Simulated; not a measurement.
# Vacancy on the Os site of ThOs2 (MgCu2-type structure)

The computed numbers are results of PBEsol, scalar-relativistic (no spin polarisation) in a plane-wave PAW code at 420 eV, 3×3×3 k-mesh, Gaussian smearing of 0.05 eV. The datasets are the program's generated set soft_2.

The start was a prototype's sites filled with these elements; the Crystallography Open Database holds the compound in this structure.

One Os atom is removed from a 2×2×1 supercell (24 sites) at the volume of the relaxed crystal; the cell stays neutral and its atoms are relaxed. The perfect supercell:

```xyz
24
Lattice="0.0000 7.6370 7.6370 7.6370 0.0000 7.6370 3.8185 3.8185 0.0000" Properties=species:S:1:pos:R:3 pbc="T T T"
Th    5.7278    5.7278    5.7278
Th    3.8185    3.8185    3.8185
Os    0.9546    0.9546    0.9546
Os    0.9546    2.8639    2.8639
Os    2.8639    0.9546    2.8639
Os    2.8639    2.8639    0.9546
Th    9.5463    5.7278    9.5463
Th    7.6370    3.8185    7.6370
Os    4.7731    0.9546    4.7731
Os    4.7731    2.8639    6.6824
Os    6.6824    0.9546    6.6824
Os    6.6824    2.8639    4.7731
Th    5.7278    9.5463    9.5463
Th    3.8185    7.6370    7.6370
Os    0.9546    4.7731    4.7731
Os    0.9546    6.6824    6.6824
Os    2.8639    4.7731    6.6824
Os    2.8639    6.6824    4.7731
Th    9.5463    9.5463   13.3648
Th    7.6370    7.6370   11.4556
Os    4.7731    4.7731    8.5917
Os    4.7731    6.6824   10.5009
Os    6.6824    4.7731   10.5009
Os    6.6824    6.6824    8.5917
```

Task: What does it cost to form the vacancy, with the atom put into elemental Os in its standard state?

Result: 1.91 eV. So small a cell and so coarse a mesh can leave errors of tenths of an eV, and no corrections are included. The vacancy's nearest images are 5.4 Å away.

The relaxed cell with the vacancy (pressure -3.0 GPa against -0.2 GPa without it; gap zero (metallic) against zero (metallic)):

```
CELL_PARAMETERS angstrom
0.00000 7.63704 7.63704
7.63704 0.00000 7.63704
3.81852 3.81852 0.00000
ATOMIC_POSITIONS crystal
Th 0.37321 0.36755 0.75925
Th 0.24335 0.24674 0.50991
Os 0.06271 0.06554 0.12655
Os 0.06064 0.30914 0.13021
Os 0.06271 0.06554 0.61694
Th 0.38165 0.87826 0.74009
Th 0.25179 0.75745 0.49075
Os 0.06589 0.56242 0.12032
Os 0.31250 0.56250 0.12500
Os 0.06504 0.81282 0.12214
Os 0.06589 0.56242 0.62306
Th 0.87287 0.37705 0.75008
Th 0.74425 0.25249 0.50326
Os 0.56229 0.05946 0.12345
Os 0.81250 0.06250 0.12500
Os 0.55996 0.31218 0.12786
Os 0.56229 0.05946 0.63306
Th 0.88075 0.87251 0.74674
Th 0.75213 0.74795 0.49992
Os 0.55911 0.56258 0.12968
Os 0.81250 0.56250 0.12500
Os 0.56436 0.81586 0.11979
Os 0.55911 0.56258 0.62694
```

A hop into the vacancy was tried too, but its band gave no sound barrier (unconverged, held by symmetry or too near the vacancy's images), so it is left out.

For elements this heavy, spin–orbit coupling would shift levels and gaps; it isn't included here. The k-mesh is coarse, so small energy differences aren't converged.

Run times: 3 timed runs behind this (inputs of 23 to 24 atoms) took 8.5 s to 16 min of wall time each, on 8 threads of Arm Neoverse V2. Of these: PBEsol single point (24 atoms), 8.5 s; PBEsol relaxation (23 atoms), 50 s. Launch command: `dft run input.yaml --threads 8 --pin off --max-ram 12288MiB --backend cpu --events-out ev --progress --plain --runs-dir out`. Each time covers all that its run computed. The hosts were shared, so the times are rough. The program was a development build.
